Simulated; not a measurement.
## Two-dimensional Sb, first-principles data

Sb:
```yaml
crystal:
  lattice:
    - [4.37355, 0.00000, 0.00000]
    - [0.00000, 4.73117, 0.00000]
    - [0.00000, 0.00000, 33.00000]
  atoms:
    - { symbol: Sb, position: [0.00000, 0.01470, 0.54825] }
    - { symbol: Sb, position: [0.50000, 0.51470, 0.45175] }
    - { symbol: Sb, position: [0.50000, 0.60516, 0.53746] }
    - { symbol: Sb, position: [0.00000, 0.10516, 0.46254] }
```
The layer is periodic in x and y and isolated along z.

Method: PBE in a plane-wave PAW code. Lattice and atoms are relaxed at this level; other levels are named.

### Structure

```
Item                                                      Value
-------------------------------------  ------------------------
In-plane lattice                       a = 4.374 Å, b = 4.731 Å
Distance between the outermost nuclei                    3.18 Å
```

### Electronic structure

```
Item                                                                                                                                       Result
-------------------------------------------------------------------------------------------  ----------------------------------------------------
Band gap                                                                                                                         0.10 eV (direct)
Valence-band maximum                                                                         off the standard path, at k = (-0.021, 0.371, 0.000)
Conduction-band minimum                                                                      off the standard path, at k = (-0.022, 0.372, 0.000)
Ionisation potential (Kohn–Sham)                                                                                                          3.79 eV
Electron affinity (Kohn–Sham)                                                                                                             3.69 eV
Electron effective mass, in the valley off the standard path, at k = (-0.022, 0.372, 0.000)                     0.022 along x, 0.017 along y (mₑ)
Hole effective mass, in the valley off the standard path, at k = (-0.021, 0.371, 0.000)                         0.026 along x, 0.016 along y (mₑ)
```

Space group Pmn2_1 (polar puckered (GeS)-type). The layer was typed in or built on a layer type; whether it exists free-standing was not checked. Symmetry was held in the PBE relaxation; whether a distortion lowers the energy is not shown. Spin–orbit coupling is left out wherever it is not named.

Potentials: the later of the program's two PAW sets.
